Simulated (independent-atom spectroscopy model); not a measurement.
**FeCoSb₄: electron backscattering and penetration**

Material: FeCoSb₄, density 8.219 g/cm³ (from a DFT-relaxed cell). Monte Carlo simulation with 6000 electron tracks, free-atom Dirac elastic cross sections and the Joy-Luo stopping power; no straggling, secondaries or channelling.

Input settings:

```yaml
task: "sem"
elements: ["Fe", "Co", "Sb"]
counts: [1, 1, 4]
density: 8.219   # g/cm^3
beam_energy: [7, 15, 30]   # keV
tilt: 30   # deg
```

Beam tilt 30° from the normal.

```
beam (keV)  backscatter coefficient  mean exit energy / beam energy  depth holding 99 % of tracks (nm)  median deposition depth (nm)  radius holding 90 % of exits (nm)
         7                     0.41                            0.73                                210                            60                                120
        15                     0.43                            0.75                                710                           200                                390
        30                     0.44                            0.75                               2200                           630                               1200
```

Run: 1.9 s of CPU time on 1 thread of Intel(R) Xeon(R) Processor @ 2.60GHz (shared host), peak memory 0.87 GiB.
